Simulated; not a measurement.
The eight-atom diamond cell of Si with one atom taken out, so that a vacancy repeats in every cell:

```yaml
crystal:
  lattice:
    - [5.43000, 0.00000, 0.00000]
    - [0.00000, 5.43000, 0.00000]
    - [0.00000, 0.00000, 5.43000]
  atoms:
    - { symbol: Si, position: [0.25000, 0.25000, 0.25000] }
    - { symbol: Si, position: [0.00000, 0.50000, 0.50000] }
    - { symbol: Si, position: [0.25000, 0.75000, 0.75000] }
    - { symbol: Si, position: [0.50000, 0.00000, 0.50000] }
    - { symbol: Si, position: [0.75000, 0.25000, 0.75000] }
    - { symbol: Si, position: [0.50000, 0.50000, 0.00000] }
    - { symbol: Si, position: [0.75000, 0.75000, 0.25000] }
```

What pressure and largest force component does r²SCAN in a plane-wave PAW code find here?

-2.8 GPa and 0.08 eV/Å.

Cell and atoms are relaxed under the start's symmetry. What changes?

The volume shrinks by 7.5 % and the energy changes by -19 meV/atom; space group P-43m. Structure at the end of this first relaxation, on a coarse k-mesh:
```yaml
crystal:
  lattice:
    - [5.29126, 0.00000, 0.00000]
    - [0.00000, 5.29126, 0.00000]
    - [0.00000, 0.00000, 5.29126]
  atoms:
    - { symbol: Si, position: [0.23876, 0.23876, 0.23876] }
    - { symbol: Si, position: [0.00000, 0.50000, 0.50000] }
    - { symbol: Si, position: [0.23876, 0.76124, 0.76124] }
    - { symbol: Si, position: [0.50000, 0.00000, 0.50000] }
    - { symbol: Si, position: [0.76124, 0.23876, 0.76124] }
    - { symbol: Si, position: [0.50000, 0.50000, 0.00000] }
    - { symbol: Si, position: [0.76124, 0.76124, 0.23876] }
```

The start of the workflow was typed in or built on a structure type; neither database checked (COD, Materials Project) lists it. It is a hypothetical, very dense array of vacancies in the diamond phase (space group No. 227), neither bulk Si nor an isolated vacancy. Symmetry was held in the r²SCAN relaxation; its stability against distortions is not shown here.

Potentials: the later of the program's two PAW sets.
